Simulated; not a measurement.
Relaxed CaO (rock salt):

```yaml
crystal:
  lattice:
    - [0.00000, 4.70779, 4.70779]
    - [2.35390, 0.00000, 2.35390]
    - [2.35390, 2.35390, 0.00000]
  atoms:
    - { symbol: Ca, position: [0.00000, 0.00000, 0.00000] }
    - { symbol: Ca, position: [0.50000, 0.00000, 0.00000] }
    - { symbol: O, position: [0.25000, 0.50000, 0.50000] }
    - { symbol: O, position: [0.75000, 0.50000, 0.50000] }
```

A phonon eigenvector at L = (0.5, 0.0, 0.0) is frozen into this cell: atom i moves by Q times the vector below, so Q is the largest atomic displacement, in Å. The cell is held. (q is in reciprocal vectors of the primitive cell; the cell shown is doubled to hold the pattern.)

```tsv
atom	x	y	z
O3	0.577	-0.577	-0.577
O4	-0.577	0.577	0.577
```

Atoms not listed stay in place.

Method: LDA (plane waves to 420 eV, PAW, scalar-relativistic). k mesh 6×12×12 (Γ-centred), Fermi-Dirac smearing 0.05 eV. The energy includes the smearing's −TS. CaO was relaxed with its symmetry unable to fall. The relaxation of CaO began in Cmce and ended in this group. The zero of ΔE is the undisplaced structure.

| Q (Å) | ΔE (meV/cell) |
|---|---|
| -0.180 | 449 |
| -0.150 | 312 |
| -0.120 | withheld |
| -0.090 | 113 |
| -0.060 | 50 |
| -0.030 | 13 |
| 0.000 | 0 |
| 0.030 | 13 |
| 0.060 | 50 |
| 0.090 | 113 |
| 0.120 | withheld |
| 0.150 | 312 |
| 0.180 | 449 |

**Question.** Fit an even polynomial form (powers 2, 4) to the given rows and predict ΔE at Q = 0.120.

**Answer.** Least squares on the 11 given rows: ΔE = (13930)·Q² + (-2416)·Q⁴, in meV/cell with Q in Å; root-mean-square residual 0.3 meV/cell. At 0.120 the fit gives 200 meV/cell; the calculation gives 200 meV/cell, the same to the digits shown. The quadratic term alone would give 201 meV/cell.

(A displaced cell: forces are minus the slopes of the energy, force constants its curvatures, and phonons follow from these.)
